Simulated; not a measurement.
Simulated powder pattern, Fe Kα, λ = 1.93735 Å (kinematic, ideal powder, no thermal factors, no anomalous dispersion; the 30 strongest lines at most, above 1 %, up to 2θ = 90°):

```csv
2θ (°),d (Å),I/Imax (%)
35.90,3.143,85
60.43,1.925,100
72.32,1.642,33
```

The pattern belongs to a structure relaxed with plane-wave PAW PBE.

**Question.** Which of these materials gives this?
A) ZrSi2, Cmcm (Zr on 4c, Si on 4c, Si on 4c)
B) Si2Ni, fluorite or antifluorite type
C) Si2Mo, MoSi2 or CaC2 type
D) RuS2, Pa-3 (Ru on 4a, S on 8c)

**Answer.** B, Si2Ni, fluorite or antifluorite type

**Question.** Give the lattice parameters.

**Answer.** a = 5.445 Å.

Space group Fm-3m (fluorite or antifluorite type). The cell was relaxed with PBE under the symmetry of its start. The run is not spin-polarised.

Potentials: the earlier of the program's two PAW sets.
